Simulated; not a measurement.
**Two states of Ni**

```
Ni
1.0
     0.00000    0.00000    2.89438
     2.89438    0.00000    0.00000
     0.00000    2.89438    0.00000
Ni
2
Direct
  0.00000 0.00000 0.00000
  0.50000 0.50000 0.50000
```

The numbers come from plane-wave PAW DFT: r2SCAN, 500 eV, 6×6×6 (shifted by 0.5, 0.5, 0.5 steps) k points, fermi-dirac occupations (width 0.1 eV). Nothing was relaxed.

State A: no moments (no spin polarisation). State B: Ni1 up, Ni2 up (collinear spin).

**Question.** Which state is lower, and how do they differ?

**Answer.** State B is lower by 97.2 meV an atom at zero smearing; in free energy at this smearing B lies -82.2 meV an atom from A.

```csv
state,free energy (meV/atom),largest moment in a small sphere (μB),net moment (μB/cell),gap on mesh (eV),pressure (GPa),largest force (eV/Å)
A,82.2,0.00,0.00,metal,-22.9,0.00
B,0.0,0.75,1.37,metal,-21.1,0.00
```

Origin: a known structure type with other elements, at an estimated volume, so it need not be a known compound. Caveats: the k mesh is coarse if the cell is a metal; atoms or cell far from equilibrium.

Time and hardware: of two timed runs behind this (inputs of 2 atoms), the shorter took 29 s of wall time and the longer 72 s, on one thread (processor not recorded). The program was a development build.
